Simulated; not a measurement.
CaO (rock salt, Fm-3m) under volume change, DFT-PBE with PAW potentials, scaled uniformly.

| V (Å³/atom) | E − E(relaxed) (meV/atom) | P (GPa) | gap on the k-mesh (eV) |
|---|---|---|---|
| 12.824 | 44.4 | 12.20 | 3.62 |
| 13.247 | 18.6 | 7.46 | 3.64 |
| 13.670 | … | … | … |
| 14.093 | 0.0 | -0.01 | 3.66 |
| 14.516 | … | … | … |
| 14.938 | 15.1 | -5.42 | 3.66 |
| 15.361 | 32.2 | -7.54 | 3.66 |

Fill in the missing entries.


- 13.670, E − E(relaxed) (meV/atom): 4.4
- 13.670, P (GPa): 3.42
- 13.670, gap on the k-mesh (eV): 3.65
- 14.516, E − E(relaxed) (meV/atom): 4.0
- 14.516, P (GPa): -2.93
- 14.516, gap on the k-mesh (eV): 3.66

What does a third-order Birch–Murnaghan fit give for V₀, B₀ and B′?

V₀ = 14.09 Å³/atom, B₀ = 105 GPa, B′ = 4.3.

Symmetry was held in the PBE relaxation; phonons on a q-mesh show no instability.

Potentials: the later of the program's two PAW sets.
